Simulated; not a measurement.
Data:

Ta$_{2}$CoO$_{6}$:
```
CELL_PARAMETERS angstrom
      4.74699     0.00000     0.00000
      0.00000     4.74699     0.00000
      0.00000     0.00000     9.11746
ATOMIC_POSITIONS crystal
  Ta 0.50000 0.50000 0.83065
  Ta 0.50000 0.50000 0.16935
  Ta 0.00000 0.00000 0.33065
  Ta 0.00000 0.00000 0.66935
  Co 0.50000 0.50000 0.50000
  Co 0.00000 0.00000 0.00000
  O  0.81025 0.81025 0.50000
  O  0.18975 0.18975 0.50000
  O  0.68975 0.31025 0.00000
  O  0.31025 0.68975 0.00000
  O  0.79552 0.79552 0.82436
  O  0.20448 0.20448 0.17564
  O  0.20448 0.20448 0.82436
  O  0.79552 0.79552 0.17564
  O  0.70448 0.29552 0.32436
  O  0.29552 0.70448 0.67564
  O  0.29552 0.70448 0.32436
  O  0.70448 0.29552 0.67564
```
The run is spin-polarised; directions of the spins, atom by atom: 0 0 0 0 ↑ ↑ 0 0 0 0 0 0 0 0 0 0 0 0.

This is the r²SCAN-relaxed structure.

Problem. All from r²SCAN in a plane-wave PAW code, unless another level is named. Give the band gap.

Solution. 1.58 eV (indirect).

Problem. Next, the formation energy from the elements (no fitted shifts)?

Solution. -2.67 eV/atom.

Problem. And the smallest direct gap on the standard path?

Solution. 1.64 eV.

Problem. Predict the valence-band maximum.

Solution. on the A–Z line, 54 % of the way from A.

Problem. Next, the conduction-band minimum?

Solution. on the Γ–X line, 75 % of the way from Γ (4 equivalent valleys).

Space group P4_2/mnm. The workflow started from a Materials Project entry (that database holds measured and hypothetical structures alike); the Crystallography Open Database files this formula in space group No. 136, but the cells were not matched. Its standing as an ambient phase is unchecked. Symmetry was held in the r²SCAN relaxation; its stability against distortions is not shown here. The final state is ferromagnetic, chosen from 2 collinear starts compared on coarse meshes (ties went to the first, and starts can fall back to one state), not a proven ground state. Other orbital occupations within this spin state were not tried. No Hubbard U is applied. The references are the lowest solids computed at this level, not always the standard phases (solids in place of the gases). Spin–orbit coupling is left out wherever it is not named.

Potentials: the later of the program's two PAW sets.
